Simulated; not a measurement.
Input:

Ga2S3:
```xyz
10
Lattice="5.5610 3.1963 0.0000 -5.5610 3.1963 0.0000 -3.6097 0.0000 6.0021" Properties=species:S:1:pos:R:3 pbc="T T T"
Ga     1.9323     3.6237     2.2846
Ga     0.1274     2.7689     5.2856
Ga    -1.8262     3.8148     2.2306
Ga    -3.6310     2.5777     5.2317
S     -0.0143     2.5807     2.9705
S     -1.8191     3.8118     5.9715
S     -3.7311     2.6621     2.9223
S     -5.5360     3.7304     5.9233
S     -0.0232     0.5526     0.1016
S     -1.8281     5.8399     3.1027
```

This is the PBEsol-relaxed structure. Cartesian axes are those of the cell as given.

Problem. All from PBEsol in a plane-wave PAW code, unless another level is named. Estimate the Young's modulus.

Solution. 60.2 GPa.

Problem. Next, the piezoelectric stress constants (proper, relaxed ions, C/m²)?

Solution. e11 = 0.17, e12 = 0.09, e13 = -0.06, e15 = 0.11, e24 = 0.14, e26 = 0.02, e31 = -0.07, e32 = -0.14, e33 = 0.08, e35 = -0.09.

Space group Cc. The workflow started from a Materials Project entry (that database holds measured and hypothetical structures alike); the Crystallography Open Database files this formula in space group No. 9, but the cells were not matched. Its standing as an ambient phase is unchecked. The PBEsol relaxation kept the symmetry of its start; its stability against distortions is not shown here. Signs of piezoelectric constants follow the polarity of the cell as given.

Potentials: the later of the program's two PAW sets.
